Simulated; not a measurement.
**W3N4: zone-centre modes**

These are results of an electronic-structure code, DFT PBEsol, scalar-relativistic, plane waves, PAW, not measurements. Settings: plane waves to 420 eV, k-mesh 10×10×10 (Γ-centred), Gaussian smearing 0.15 eV. Spin–orbit coupling is left out, which can shift energies with elements as heavy as these. No spin polarisation.

The starting cell (relaxed at this level; it needn't be the usual structure):

```
W N
1.0
     4.17987    0.00000    0.00000
     0.00000    4.17987    0.00000
     0.00000    0.00000    4.17987
W N
3 4
Direct
  0.50000 0.50000 0.00000
  0.00000 0.50000 0.50000
  0.50000 0.00000 0.50000
  0.50000 0.50000 0.50000
  0.50000 0.00000 0.00000
  0.00000 0.50000 0.00000
  0.00000 0.00000 0.50000
```


Task: At this geometry, is the structure stable against these modes?

Result: No: 6 modes are unstable, the strongest at 338i cm⁻¹.

Task: List the wavenumbers in cm⁻¹.

Result: 338i, 338i, 338i, 109i, 109i, 109i, 0, 0, 0, 319, 319, 319, 412, 412, 412, 435, 435, 435, 467, 467, 467.

Cost: 1 run of about 3.2 core-minutes, on AMD EPYC 9R45 (Zen 5) (shared hosts).